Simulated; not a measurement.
La2Ge3

The computed numbers are results of r²SCAN, scalar-relativistic (no spin polarisation) in a plane-wave PAW code at 500 eV, Γ-centred 10×10×10 mesh, 0.05 eV Gaussian smearing; PAW files: the program's generated set soft_2.

```yaml
crystal:
  lattice:
    - [-2.06726, 2.17877, 7.31959]
    - [2.06726, -2.17877, 7.31959]
    - [2.06726, 2.17877, -7.31959]
  atoms:
    - { symbol: Ge, position: [0.40991, 0.40991, 0.00000] }
    - { symbol: Ge, position: [0.67762, 0.17762, 0.50000] }
    - { symbol: Ge, position: [0.57720, 0.57720, 0.00000] }
    - { symbol: La, position: [0.25045, 0.75045, 0.50000] }
    - { symbol: La, position: [0.99982, 0.99982, 0.00000] }
```

The chain of runs began from a structure of the Materials Project database, expanded in volume; all values here are this work's own. Such entries can be computed or ordered models and not known phases.

The cell above was scaled in volume, and shape and atoms were relaxed at each volume within its symmetry. Energies are counted from the cell above.

The cell is relaxed to zero pressure at this level.

| V (Å³/atom) | ΔE (meV/atom) | P (GPa) |
| --- | --- | --- |
| 25.32 | 9.2 | 2.9 |
| 25.85 | 2.2 | 1.4 |
| 26.37 | 0.0 | 0.0 |
| 26.90 | 2.1 | -1.2 |
| 27.43 | 8.1 | -2.4 |
| 28.22 | 23.5 | -3.8 |

What do the points give for the equilibrium volume, the bulk modulus and its pressure derivative (third-order Birch–Murnaghan)?

V0 = 26.37 Å³/atom, B0 = 65 GPa, B0′ = 4.2.

B0·V0 = 65.3 GPa × 26.37 Å³ = 10.75 eV/atom sets the scale: near the minimum ΔE ≈ ½ B0 V0 x², with x = V/V0 − 1, and a pressure of 0.7 GPa squeezes the volume by about 1 %. At the ends of the curve: x = −4.0 % predicts 8.6 meV/atom and the run gives 9.2; x = +7.0 % predicts 26.4 meV/atom and the run gives 23.5. Compression costs more and expansion less than the parabola says, since the crystal stiffens as it shrinks; B0′ measures that.

Spin–orbit coupling, which matters for such heavy elements, is left out. The run is a metal.

Wall times with 5 atoms in the input, where recorded: r2SCAN fixed-volume relaxation (5 runs), 1.7 to 2 min each; r2SCAN single point, 1.9 min. They ran on 4 threads of Intel Xeon Platinum 8581C (Emerald Rapids). Launch command: `dft run input.yaml --threads 4 --pin off --max-ram 8192MiB --backend cpu --events-out ev --progress --plain --runs-dir out`. This isn't a like-for-like benchmark. The hosts were shared, and the program was a development build.
